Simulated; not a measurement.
## A decomposition energy, worked out: Hf5Te

Level of theory: DFT PBE, scalar-relativistic, plane waves, PAW. All cells share a 420 eV cutoff and Γ-centred k meshes spaced at most about 0.3 Å⁻¹ (about 0.25 or finer for metals, 2π included). No spin polarisation.

Energies over the elements count from the elements' standard structures at the same level, with no fitted energy shifts.

Temperature and zero-point effects are left out. Weakly bound directions are ill-defined at this level, which has no dispersion term (Hf3Te2 I4/mmm). Spin–orbit coupling, which can matter for Hf and Te, is left out. The reference form of Te is held partly by dispersion forces, which this level lacks.

A trial structure of Hf5Te (reached from: HoCu5 type (F-43m); relaxed: space group F-43m (No. 216), a = 8.273 Å) has a formation energy of 0.335 eV/atom. At its composition the lowest mixture among the elements and 6 reference phases computed alike (others may be missing) consists of these:

```json
{"phase": "Hf (solid)", "source": "element", "ΔE_f (eV/atom)": "-0.001"}
{"phase": "Hf3Te2 (I4/mmm)", "source": "Materials Project", "ΔE_f (eV/atom)": "-0.601"}
```

The lowest database cell of Hf (-0.001) lies slightly below the reference, hence the non-zero entry.

Problem. Write the balanced decomposition and find its energy per atom, per formula unit and per mole of formula units.

Solution. Balancing Hf and Te gives 2 Hf5Te → 7 Hf + Hf3Te2. The left side holds 12 atoms, and the products take 7/12 (Hf) and 5/12 (Hf3Te2) of them. The mixture therefore lies at 7/12 × (-0.001) + 5/12 × (-0.601) = -0.251 eV/atom. The reaction energy is -0.251 − (0.335) = -0.586 eV/atom. Times 6 atoms that is -3.516 eV per Hf5Te, and times 96.485 it is -339 kJ per mole of Hf5Te. Decomposition is downhill, so the trial structure is unstable against this mixture.
